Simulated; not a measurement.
**Two inputs for PbSe with iodine replacing Se**

This input was run with an electronic-structure code:

```yaml
crystal:
  lattice:
    - [0.0, 9.18195, 9.18195]
    - [9.18195, 0.0, 9.18195]
    - [9.18195, 9.18195, 0.0]
  atoms:
    - { symbol: Pb, position: [0.0, 0.0, 0.0] }
    - { symbol: Pb, position: [0.0, 0.0, 0.3333333333] }
    - { symbol: Pb, position: [0.0, 0.0, 0.6666666667] }
    - { symbol: Pb, position: [0.0, 0.3333333333, 0.0] }
    - { symbol: Pb, position: [0.0, 0.3333333333, 0.3333333333] }
    - { symbol: Pb, position: [0.0, 0.3333333333, 0.6666666667] }
    - { symbol: Pb, position: [0.0, 0.6666666667, 0.0] }
    - { symbol: Pb, position: [0.0, 0.6666666667, 0.3333333333] }
    - { symbol: Pb, position: [0.0, 0.6666666667, 0.6666666667] }
    - { symbol: Pb, position: [0.3333333333, 0.0, 0.0] }
    - { symbol: Pb, position: [0.3333333333, 0.0, 0.3333333333] }
    - { symbol: Pb, position: [0.3333333333, 0.0, 0.6666666667] }
    - { symbol: Pb, position: [0.3333333333, 0.3333333333, 0.0] }
    - { symbol: Pb, position: [0.3333333333, 0.3333333333, 0.3333333333] }
    - { symbol: Pb, position: [0.3333333333, 0.3333333333, 0.6666666667] }
    - { symbol: Pb, position: [0.3333333333, 0.6666666667, 0.0] }
    - { symbol: Pb, position: [0.3333333333, 0.6666666667, 0.3333333333] }
    - { symbol: Pb, position: [0.3333333333, 0.6666666667, 0.6666666667] }
    - { symbol: Pb, position: [0.6666666667, 0.0, 0.0] }
    - { symbol: Pb, position: [0.6666666667, 0.0, 0.3333333333] }
    - { symbol: Pb, position: [0.6666666667, 0.0, 0.6666666667] }
    - { symbol: Pb, position: [0.6666666667, 0.3333333333, 0.0] }
    - { symbol: Pb, position: [0.6666666667, 0.3333333333, 0.3333333333] }
    - { symbol: Pb, position: [0.6666666667, 0.3333333333, 0.6666666667] }
    - { symbol: Pb, position: [0.6666666667, 0.6666666667, 0.0] }
    - { symbol: Pb, position: [0.6666666667, 0.6666666667, 0.3333333333] }
    - { symbol: Pb, position: [0.6666666667, 0.6666666667, 0.6666666667] }
    - { symbol: I, position: [0.1666666667, 0.1666666667, 0.1666666667] }
    - { symbol: Se, position: [0.1666666667, 0.1666666667, 0.5] }
    - { symbol: Se, position: [0.1666666667, 0.1666666667, 0.8333333333] }
    - { symbol: Se, position: [0.1666666667, 0.5, 0.1666666667] }
    - { symbol: Se, position: [0.1666666667, 0.5, 0.5] }
    - { symbol: Se, position: [0.1666666667, 0.5, 0.8333333333] }
    - { symbol: Se, position: [0.1666666667, 0.8333333333, 0.1666666667] }
    - { symbol: Se, position: [0.1666666667, 0.8333333333, 0.5] }
    - { symbol: Se, position: [0.1666666667, 0.8333333333, 0.8333333333] }
    - { symbol: Se, position: [0.5, 0.1666666667, 0.1666666667] }
    - { symbol: Se, position: [0.5, 0.1666666667, 0.5] }
    - { symbol: Se, position: [0.5, 0.1666666667, 0.8333333333] }
    - { symbol: Se, position: [0.5, 0.5, 0.1666666667] }
    - { symbol: Se, position: [0.5, 0.5, 0.5] }
    - { symbol: Se, position: [0.5, 0.5, 0.8333333333] }
    - { symbol: Se, position: [0.5, 0.8333333333, 0.1666666667] }
    - { symbol: Se, position: [0.5, 0.8333333333, 0.5] }
    - { symbol: Se, position: [0.5, 0.8333333333, 0.8333333333] }
    - { symbol: Se, position: [0.8333333333, 0.1666666667, 0.1666666667] }
    - { symbol: Se, position: [0.8333333333, 0.1666666667, 0.5] }
    - { symbol: Se, position: [0.8333333333, 0.1666666667, 0.8333333333] }
    - { symbol: Se, position: [0.8333333333, 0.5, 0.1666666667] }
    - { symbol: Se, position: [0.8333333333, 0.5, 0.5] }
    - { symbol: Se, position: [0.8333333333, 0.5, 0.8333333333] }
    - { symbol: Se, position: [0.8333333333, 0.8333333333, 0.1666666667] }
    - { symbol: Se, position: [0.8333333333, 0.8333333333, 0.5] }
    - { symbol: Se, position: [0.8333333333, 0.8333333333, 0.8333333333] }
  symmetry: { detect: false }
total_charge: 1
kpoints:
  mp_grid: { grid: [2, 2, 2] }
scf:
  occupations: { method: fermi_dirac, width: 0.01 }
hamiltonian:
  xc: pbe
  pseudopotentials: { kind: paw }
output:
  forces: true
  stress: true
  populations: true
  efg: { quadrupole_moments_barn: { I: -0.68822 }, contact_densities: true }
  write_density: true
  write_potential: true
  elf: true
  volumetric_format: npy
```

```sh
dft run input.yaml --threads 4 --pin off --max-ram 10240MiB --backend cpu --events-out ev --progress --plain --runs-dir out
```

It converged. Of its output the block on the nuclei alone is shown, without the SCF iterations, energies, forces and stress (one atom of each set):

```
--- PAW observables at the nuclei: V_zz in 10²¹ V/m², potentials from the cell's mean, atoms counted from 1 ---
  atom   1  Pb V_zz =    -0.019524   η = 0.0007   by run symmetry: not_imposed
            electrostatic potential = -17478.592921 V   contact ρ = 16532697.947916 e/Å³
  atom   2  Pb V_zz =    +8.064861   η = 0.0000   by run symmetry: not_imposed
            electrostatic potential = -17478.370585 V   contact ρ = 16532695.822599 e/Å³
  atom   6  Pb V_zz =    -1.635932   η = 0.0450   by run symmetry: not_imposed
            electrostatic potential = -17478.557545 V   contact ρ = 16532696.654182 e/Å³
  atom  27  Pb V_zz =    +0.000012   η = 0.2162   by run symmetry: not_imposed
            electrostatic potential = -17478.442408 V   contact ρ = 16532692.107808 e/Å³
  atom  28  I  V_zz =    -0.000001   η = 0.3833   by run symmetry: not_imposed   C_q = +0.0000 MHz
            electrostatic potential = -8889.712188 V   contact ρ = 1603943.588508 e/Å³
  atom  29  Se V_zz =    +1.318989   η = 0.9261   by run symmetry: not_imposed
            electrostatic potential = -4713.010925 V   contact ρ = 262885.587000 e/Å³
  atom  32  Se V_zz =    -0.000013   η = 0.0658   by run symmetry: not_imposed
            electrostatic potential = -4713.081877 V   contact ρ = 262885.378848 e/Å³
  atom  42  Se V_zz =    +1.685034   η = 0.0000   by run symmetry: not_imposed
            electrostatic potential = -4712.988237 V   contact ρ = 262885.108652 e/Å³
```

Question: Can these gradients be trusted, and how do they compare with a run on standard settings?

Answer: They agree with the standard run. Against the standard input the change is `crystal.symmetry`: not typed → {detect: false}. A site carries the number of its first atom; V_zz in 10²¹ V/m².

```tsv
site	atom	V_zz standard	η standard	V_zz here	η here
Pb2	2	8.06	0.00	8.06	0.00
Pb6	6	-1.64	0.04	-1.64	0.04
I	28	0.00	–	<0.005	–
Se29	29	1.32	0.93	1.32	0.93
Se42	42	1.69	0.00	1.69	0.00
```

All printed values agree. Other sites with |V_zz| of 0.02 or less aren't listed. Without symmetry the run does more work for the same result. SCF iterations: 9 and 9.

On the reference run: The defect repeats with the cell of 54 atoms, so it feels its images: sites between two images don't show the values beside a lone defect, and zeros or small values of η there can come from the images' arrangement. A uniform background compensates the cell's charge. Spin–orbit coupling is left out, which by the program's warning shifts gradients at and beside heavy atoms such as Pb by some per cent, and by up to a factor of two. With a gap of 0.3 eV on this mesh, small gradients can still move by 0.1 × 10²¹ V/m² or more as the k-mesh gets denser. The neighbours have not yet relaxed around the defect (largest force 1.3 eV/Å), so a real crystal will differ.

Run times: of two timed runs behind this (inputs of 54 atoms), the shorter took 3.6 min of wall time and the longer 9.1 min, on 4 threads of Arm Neoverse N1. The hosts were shared, and the program was a development build.
